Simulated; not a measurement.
AlSiGeN in space group R3m (No. 160; Al on 3a, N on 3a, Ge on 3a, Si on 3a) at seven volumes, the unnamed program at the PBEsol level (PAW), shape and atoms relaxed at each. One row is withheld.

| V (Å³/atom) | P (GPa) |
|---|---|
| 13.014 | 10.97 |
| 13.443 | 6.64 |
| 13.872 | 3.01 |
| 14.301 | 0.00 |
| 14.730 | -2.51 |
| 15.159 | ? |
| 15.588 | -6.70 |

Task: Fit the shown pressures and predict the withheld one.

Result: Third-order Birch–Murnaghan: P = (3/2)B₀(x^(7/2) − x^(5/2))[1 + (3/4)(B′ − 4)(x − 1)] with x = (V₀/V)^(2/3). Least squares on the six rows gives V₀ = 14.301 Å³/atom, B₀ = 93.80 GPa, B′ = 4.49. At V = 15.159, x = 0.9619 and P = -4.80 GPa. The run itself gave -4.77 GPa.

The start of the workflow was typed in or built on a structure type; neither database checked (COD, Materials Project) lists it. Its standing as an ambient phase is unchecked. The cell was relaxed with PBEsol under the symmetry of its start; its stability against distortions is not shown here.

Potentials: the earlier of the program's two PAW sets. The files were generated under PBE; for other functionals the program regenerates the frozen cores, and for LDA and PBEsol the local potential too.
